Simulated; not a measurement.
Ni:
```xyz
1
Lattice="2.3210 0.0000 0.0000 -1.1605 2.0100 0.0000 0.0000 0.0000 26.0000" Properties=species:S:1:pos:R:3 pbc="T T F"
Ni     0.0000     0.0000    13.0000
```
The run is spin-polarised; directions of the spins, atom by atom: ↑.
The layer is periodic in x and y and isolated along z.

Relaxed with r²SCAN+D4.

Question: All from the unnamed program at the r²SCAN+D4 level (PAW), unless another level is named. Give the electronic character.

Answer: metallic.

Question: Give the work function.

Answer: 5.42 eV.

Space group P6/mmm (flat triangular-type). The layer was typed in or built on a layer type; whether it exists free-standing was not checked. It is flat by the symmetry kept. The r²SCAN+D4 relaxation kept the symmetry of its start; whether a distortion lowers the energy is not shown. Magnetic state: ferromagnetic, chosen from 2 collinear starts compared on coarse meshes (ties went to the first, and starts can fall back to one state), not a proven ground state. Other orbital occupations within this spin state were not tried. The pairwise dispersion correction was not fitted to metals.

Potentials: the later of the program's two PAW sets.
